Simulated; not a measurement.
**Zincblende alloy of GaAs and BAs (2 of 32 Ga sites exchanged), 64 atoms**

PAW, plane waves. PBEsol relaxation of volume and atoms (shape held) at the single k point (¼, ¼, ¼) without its symmetry partners; single points on the relaxed atoms at the single k point (¼, ¼, ¼) without its symmetry partners, onto which points of the small cell's zone fold. Arrangement: random. No spin–orbit coupling unless named.

Relaxed structure:

```yaml
crystal:
  lattice:
    - [11.20461, 0.00000, 0.00000]
    - [0.00000, 11.20461, 0.00000]
    - [0.00000, 0.00000, 11.20461]
  atoms:
    - { symbol: Ga, position: [0.00444, 0.00062, 0.00435] }
    - { symbol: Ga, position: [0.00454, 0.00140, 0.49505] }
    - { symbol: Ga, position: [0.00000, 0.50040, 0.50035] }
    - { symbol: Ga, position: [0.49501, 0.00153, 0.00453] }
    - { symbol: Ga, position: [0.49450, 0.99958, 0.49433] }
    - { symbol: Ga, position: [0.50052, 0.50041, 0.99988] }
    - { symbol: Ga, position: [0.50006, 0.49911, 0.50000] }
    - { symbol: Ga, position: [0.24606, 0.25019, 0.00592] }
    - { symbol: Ga, position: [0.25002, 0.24454, 0.49478] }
    - { symbol: Ga, position: [0.24446, 0.74923, 0.00413] }
    - { symbol: Ga, position: [0.25112, 0.75525, 0.49395] }
    - { symbol: Ga, position: [0.75514, 0.25497, 0.00020] }
    - { symbol: Ga, position: [0.74912, 0.25028, 0.49907] }
    - { symbol: Ga, position: [0.75453, 0.74504, 0.00073] }
    - { symbol: Ga, position: [0.75086, 0.75046, 0.50072] }
    - { symbol: Ga, position: [0.24994, 0.00038, 0.74999] }
    - { symbol: Ga, position: [0.24426, 0.49977, 0.24424] }
    - { symbol: Ga, position: [0.24502, 0.50169, 0.75485] }
    - { symbol: Ga, position: [0.75015, 0.00037, 0.24991] }
    - { symbol: Ga, position: [0.75005, 0.99942, 0.75003] }
    - { symbol: Ga, position: [0.75484, 0.50160, 0.24502] }
    - { symbol: Ga, position: [0.75477, 0.50017, 0.75459] }
    - { symbol: Ga, position: [0.00605, 0.25023, 0.24580] }
    - { symbol: Ga, position: [0.00049, 0.25497, 0.75488] }
    - { symbol: Ga, position: [0.00435, 0.74923, 0.24426] }
    - { symbol: Ga, position: [0.00094, 0.74497, 0.75437] }
    - { symbol: Ga, position: [0.49493, 0.24447, 0.24966] }
    - { symbol: Ga, position: [0.49932, 0.25032, 0.74891] }
    - { symbol: Ga, position: [0.49414, 0.75522, 0.25088] }
    - { symbol: Ga, position: [0.50093, 0.75049, 0.75062] }
    - { symbol: B, position: [0.99894, 0.49754, 0.99886] }
    - { symbol: B, position: [0.24790, 0.99784, 0.24784] }
    - { symbol: As, position: [0.13899, 0.11138, 0.13896] }
    - { symbol: As, position: [0.12455, 0.12763, 0.62724] }
    - { symbol: As, position: [0.10930, 0.60963, 0.10915] }
    - { symbol: As, position: [0.12599, 0.62798, 0.62181] }
    - { symbol: As, position: [0.62752, 0.12762, 0.12433] }
    - { symbol: As, position: [0.62216, 0.12366, 0.62195] }
    - { symbol: As, position: [0.62204, 0.62799, 0.12580] }
    - { symbol: As, position: [0.62745, 0.62433, 0.62725] }
    - { symbol: As, position: [0.37553, 0.37542, 0.12526] }
    - { symbol: As, position: [0.37094, 0.37351, 0.62464] }
    - { symbol: As, position: [0.35842, 0.88700, 0.13797] }
    - { symbol: As, position: [0.37514, 0.87502, 0.62503] }
    - { symbol: As, position: [0.89157, 0.38710, 0.11196] }
    - { symbol: As, position: [0.87472, 0.37476, 0.62484] }
    - { symbol: As, position: [0.87510, 0.87522, 0.12471] }
    - { symbol: As, position: [0.87843, 0.87355, 0.62515] }
    - { symbol: As, position: [0.35889, 0.10859, 0.35874] }
    - { symbol: As, position: [0.37218, 0.12794, 0.87525] }
    - { symbol: As, position: [0.37230, 0.62324, 0.37211] }
    - { symbol: As, position: [0.37474, 0.62775, 0.87754] }
    - { symbol: As, position: [0.87552, 0.12790, 0.37202] }
    - { symbol: As, position: [0.87728, 0.12473, 0.87702] }
    - { symbol: As, position: [0.87773, 0.62772, 0.37450] }
    - { symbol: As, position: [0.88954, 0.61038, 0.88943] }
    - { symbol: As, position: [0.12536, 0.37535, 0.37543] }
    - { symbol: As, position: [0.11207, 0.38696, 0.89154] }
    - { symbol: As, position: [0.13806, 0.88716, 0.35830] }
    - { symbol: As, position: [0.12478, 0.87520, 0.87495] }
    - { symbol: As, position: [0.62460, 0.37340, 0.37089] }
    - { symbol: As, position: [0.62503, 0.37480, 0.87459] }
    - { symbol: As, position: [0.62519, 0.87495, 0.37503] }
    - { symbol: As, position: [0.62510, 0.87359, 0.87842] }
```

(1) What are the mean bond lengths by pair (pairs within 1.2 times the sum of covalent radii, less contacts 15 % beyond the pair's median; cation–cation pairs of compounds aside; long ionic contacts are cut short by that bound)?

(2) What gap lies between the top filled and the lowest empty level in the single points?

## Answers

(1) As–B 2.145 ± 0.004 Å (standard deviation, 8 bonds); As–Ga 2.447 ± 0.022 Å (standard deviation, 120 bonds).

(2) r²SCAN 1.65 eV (11 s on NVIDIA H100). Away from Γ this isn't the crystal's band gap. 
